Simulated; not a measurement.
**PaGe₂ in the ZrSi2-type structure**

Computed with an electronic-structure code (plane waves, PAW, 420 eV cutoff): PBE+U (U_eff = 3 eV on Pa 5f), scalar-relativistic, collinear spin, 6×6×6 k-mesh, Gaussian smearing of 0.05 eV. The datasets are the program's generated set soft_2.

```yaml
crystal:
  lattice:
    - [2.03684, -8.26022, 0.00000]
    - [2.03684, 8.26022, 0.00000]
    - [0.00000, 0.00000, 4.05047]
  atoms:
    - { symbol: Pa, position: [0.60638, 0.39362, 0.25000] }
    - { symbol: Pa, position: [0.39362, 0.60638, 0.75000] }
    - { symbol: Ge, position: [0.94890, 0.05110, 0.25000] }
    - { symbol: Ge, position: [0.05110, 0.94890, 0.75000] }
    - { symbol: Ge, position: [0.24971, 0.75029, 0.25000] }
    - { symbol: Ge, position: [0.75029, 0.24971, 0.75000] }
```

The cell came from substitution into a structure type; whether the compound takes it is for experiment to say.

Magnetic state: ferromagnetic, site spin moments Pa 0.90 μB.

The geometry was relaxed with PBE+U and stays fixed; the gap of the first row includes a band path, the others are on their meshes. A negative pressure means that the level wants a smaller cell.

| level | k-mesh | gap (eV) | P (GPa) | largest spin moment (μB) | f electrons (Löwdin) |
| --- | --- | --- | --- | --- | --- |
| PBE+U (U_eff = 3 eV on Pa 5f) | 6×6×6 | metal | 0.0 | 0.90 | 1.36 |

**Question.** What do the gap, the largest spin moment and the pressure become under PBE+U (U_eff = 2 eV on Pa 5f) (6×6×6)?

**Answer.** Gap zero (metallic), pressure -1.1 GPa, largest spin moment 0.85 μB.

**Question.** What do the gap, the largest spin moment and the pressure become under PBE+U (U_eff = 7 eV on Pa 5f) (6×6×6)?

**Answer.** Gap zero (metallic), pressure 2.6 GPa, largest spin moment 0.94 μB.

**Why the levels differ.**

To first order a pressure P at this geometry moves the equilibrium volume by ΔV/V ≈ P/B0, with B0 = 91 GPa from PBE+U's equation of state: PBE+U (U_eff = 7 eV on Pa 5f) 2.57/90.8 = +2.8 %, about 23.4 Å³/atom; PBE+U (U_eff = 2 eV on Pa 5f) −1.05/90.8 = −1.2 %, about 22.5 Å³/atom (from 22.72). These are estimates, not relaxations.

From U = 2 to 7 eV on Pa the pressure goes from -1.1 to 2.6 GPa, the crystal stays metallic, and the largest spin moment goes from 0.85 to 0.94 μB. A larger U localises the open shell and takes it out of the bonding, so the cell wants to grow.

No row holds spin–orbit coupling, which matters for elements this heavy.

Outside insulating oxides and halides a U of this size tends to overlocalise the f electrons and swell the cell by several per cent or more; the magnetism that it makes in a metal isn't a prediction either.

Open d and f shells can converge to several self-consistent states; this is the one that the run reached.

Pressures are a third of the stress tensor's trace.

Run times: 10 of the runs behind this (inputs of 6 atoms) needed 41 s to 2.7 min of wall time each (median 2.5 min), on 4 threads (processor not recorded). Among them: PBE+U single point (2 runs), 41 to 46 s each; PBE+U fixed-volume relaxation (7 runs), 2.2 to 2.7 min each. Each time covers all that its run computed. The program was a development build.
